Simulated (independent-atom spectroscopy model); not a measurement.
## X-ray reflectivity of LiNbO₃ / CoSi₂ / Al₂O₃

Calculated: specular X-ray reflectivity by Parratt recursion with Névot-Croce roughness and Henke factors; no beam divergence or background; θ is the grazing angle of incidence, not 2θ. Photon energy 8047.8 eV; layers from the top.

```
 layer  density (g/cm³)  thickness (nm)  roughness of its top (nm)
LiNbO₃             4.08            29.5                       0.25
 CoSi₂             4.53            38.9                       0.46
 Al₂O₃             3.95       substrate                       0.32
```

(θ (°), log₁₀ R): (0.060, -0.01), (0.070, -0.01), (0.080, -0.01), (0.090, -0.01), (0.100, -0.01), (0.110, -0.01), (0.120, -0.02), (0.130, -0.02), (0.140, -0.02), (0.150, -0.02), (0.160, -0.02), (0.170, -0.03), (0.180, -0.03), (0.190, -0.03), (0.200, -0.03), (0.210, -0.04), (0.220, -0.04), (0.230, -0.05), (0.240, -0.05), (0.250, -0.06), (0.260, -0.08), (0.270, -0.11), (0.280, -0.17), (0.290, -0.43), (0.300, -0.91), (0.310, -0.72), (0.320, -0.79), (0.330, -0.87), (0.340, -1.02), (0.350, -1.28), (0.360, -1.44), (0.370, -1.44), (0.380, -1.48), (0.390, -1.54), (0.400, -1.51), (0.410, -1.47), (0.420, -1.51), (0.430, -1.64), (0.440, -1.79), (0.450, -1.87), (0.460, -1.91), (0.470, -1.99), (0.480, -2.11), (0.490, -2.17), (0.500, -2.10), (0.510, -2.03), (0.520, -2.02), (0.530, -2.08), (0.540, -2.17), (0.550, -2.21), (0.560, -2.23), (0.570, -2.27), (0.580, -2.37), (0.590, -2.52), (0.600, -2.62), (0.610, -2.59), (0.620, -2.52), (0.630, -2.49), (0.640, -2.53), (0.650, -2.58)

The reflectivity stays below one half from 0.29° on. Away from its ends the grid shows 4 minima deeper than 0.02 in log₁₀ R, and log₁₀ R is -2.6 at 0.65°.
